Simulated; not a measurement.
The relaxed structure here is a generated cell of ZrRu: the first start was made by placing the elements on the sites of a structure type, and the end was not matched to a known phase here, so it may be hypothetical.

A relaxed structure of ZrRu. Space group Pmmm (No. 47). Level of theory: PBE (plane waves to 420 eV, PAW, scalar-relativistic).

```xyz
2
Lattice="2.8390 0.0000 0.0000 0.0000 3.1778 0.0000 0.0000 0.0000 4.2129" Properties=species:S:1:pos:R:3 pbc="T T T"
Zr     0.0000     1.5889     2.1065
Ru     0.0000     0.0000     0.0000
```

```yaml
volume_per_atom: 19.00 Å³
band_gap: no gap (metallic)
Density of states at the Fermi level: about 0.99 states/eV/atom (0.05 eV Fermi–Dirac broadening, 16×15×11 k-mesh)
shortest_distances: Ru–Zr 2.64 Å; Zr–Zr 2.84 Å; Ru–Ru 2.84 Å
k-mesh: 16×15×11
```

Band energies at high-symmetry points (eV from the Fermi level; labels of this space group; no spin-orbit coupling), from −5 eV up to 1.7 eV:

```tsv
point	energies
Γ	-4.57 -3.35 -2.87 -0.85 -0.44 0.48
X	-3.71 -3.63 -3.56 -2.45 -1.52 -0.13
S	-3.11 -2.69 -2.17 -1.24 -1.17 0.02 0.68 0.82 1.25
Y	-3.00 -2.21 -2.03 -1.72 -0.79 -0.59 -0.16 0.08
Z	-3.85 -3.51 -2.76 -1.37 -1.11 -1.05 -0.06 0.57 1.39
U	-2.97 -2.36 -2.34 -1.15 -0.85 -0.75 -0.47 1.47
R	-4.34 -4.15 -2.98 -2.94 0.94 1.33
T	-3.80 -3.56 -2.70 -1.28 -0.56 -0.49 0.98 1.13 1.19
```

No spin polarisation in the result.

The run could not lose the symmetry of its start, so the end can be a saddle point.
